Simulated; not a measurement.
WSe2:
```xyz
6
Lattice="3.3056 0.0000 0.0000 0.0000 5.9499 0.0000 0.0000 0.0000 34.0000" Properties=species:S:1:pos:R:3 pbc="T T F"
W      0.8264     4.8224    17.0853
W      2.4792     1.1275    16.9147
Se     2.4792     5.4515    18.8917
Se     0.8264     2.5181    18.4025
Se     0.8264     0.4984    15.1083
Se     2.4792     3.4318    15.5975
```
The layer is periodic in x and y and isolated along z.

Relaxed with PBE. Special points in fractions of this cell's reciprocal vectors: Γ (0.000, 0.000, 0.000); X (0.500, 0.000, 0.000); S (0.500, 0.500, 0.000); Y (0.000, 0.500, 0.000).

**Question.** List the band energies nearest the Fermi level at these points for plane-wave PAW PBE with spin–orbit coupling.

**Answer.** In eV from the Fermi level; about four levels below and three above (degenerate sets whole), none deeper than 8.9 eV; points with the same levels are listed once.

```tsv
k	below	above
Γ	-0.41 -0.41 -0.03 -0.03	0.64 0.64 1.04 1.04
X	-1.50 -1.50 -1.50 -1.50	1.98 1.98 1.98 1.98
S	-1.03 -1.03 -1.03 -1.03	1.88 1.88 1.88 1.88
Y	-1.01 -1.01 -0.78 -0.78	0.27 0.27 0.44 0.44
```

Space group P2_1/m (1T′-type). The layer was typed in or built on a layer type; whether it exists free-standing was not checked. The cell was relaxed with PBE under the symmetry of its start; its stability against distortions is not shown here. The run is not spin-polarised.

Potentials: the later of the program's two PAW sets.
